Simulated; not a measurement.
W₂CF₂:
```xyz
5
Lattice="2.9393 0.0000 0.0000 -1.4697 2.5455 0.0000 0.0000 0.0000 37.0000" Properties=species:S:1:pos:R:3 pbc="T T F"
F      0.0000     0.0000    15.7520
W      1.4697     0.8485    17.2687
C      0.0000     0.0000    18.5000
W      0.0000     1.6970    19.7313
F      0.0000     0.0000    21.2480
```
Free-standing layer in the xy plane with vacuum along z and no interaction between images.

Relaxed with r²SCAN+D4. Special points in fractions of this cell's reciprocal vectors: Γ (0.000, 0.000, 0.000); M (0.500, 0.000, 0.000); K (0.333, 0.333, 0.000).

Task: List the band energies nearest the Fermi level at these points for DFT-r²SCAN+D4 with PAW potentials.

Result: In eV from the Fermi level; about four levels below and three above (degenerate sets whole), none deeper than 8.9 eV; points with the same levels are listed once.

```
k                          below           above
-  -----------------------------  --------------
Γ        -1.63 -1.63 -0.12 -0.12  1.21 1.39 1.39
M        -7.16 -6.13 -5.40 -4.71  0.06 1.57 1.59
K  -6.90 -6.90 -5.92 -2.18 -2.18  0.35 1.10 1.10
```

Space group P-3m1 (M2XT2 MXene (hcp sites)-type). The layer was typed in or built on a layer type; whether it exists free-standing was not checked. The cell was relaxed with r²SCAN+D4 under the symmetry of its start; whether a distortion lowers the energy is not shown. The run is not spin-polarised. No Hubbard U is applied. Spin–orbit coupling is left out wherever it is not named.

Potentials: the later of the program's two PAW sets.
